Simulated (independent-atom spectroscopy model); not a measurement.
# X-ray reflectivity of Ni / Cu / Nb₂O₅ / MgO

Model calculation of the specular X-ray reflectivity by Parratt recursion with Névot-Croce roughness and Henke factors; no beam divergence or background; θ is the grazing angle of incidence, not 2θ. Photon energy 17479.3 eV; layers from the top.

```
layer  density (g/cm³)  thickness (nm)  roughness of its top (nm)
   Ni             8.72            35.4                       0.81
   Cu             8.08            18.4                       0.48
Nb₂O₅             4.17            24.8                       0.54
  MgO             3.58       substrate                       0.99
```

```
θ (°)  log₁₀ R
 0.06    -0.01
 0.07    -0.01
 0.08    -0.02
 0.09    -0.02
  0.1    -0.02
 0.11    -0.03
 0.12    -0.03
 0.13    -0.03
 0.14    -0.04
 0.15    -0.04
 0.16    -0.05
 0.17    -0.07
 0.18    -0.09
 0.19    -0.16
  0.2    -0.49
 0.21    -0.63
 0.22    -1.11
 0.23    -1.02
 0.24    -1.30
 0.25    -1.34
 0.26    -1.51
 0.27    -1.83
 0.28    -1.45
 0.29    -1.84
  0.3    -2.21
 0.31    -1.79
 0.32    -2.08
 0.33    -2.34
 0.34    -2.07
 0.35    -2.46
 0.36    -2.65
 0.37    -2.17
 0.38    -2.39
 0.39    -3.28
  0.4    -2.61
 0.41    -2.52
 0.42    -3.06
 0.43    -2.96
 0.44    -2.74
 0.45    -3.24
```

The reflectivity stays below one half from 0.2° on. Away from its ends the grid shows 7 minima deeper than 0.02 in log₁₀ R, and log₁₀ R is -3.2 at 0.45°. Above the critical angle this step would barely resolve the fastest fringes.
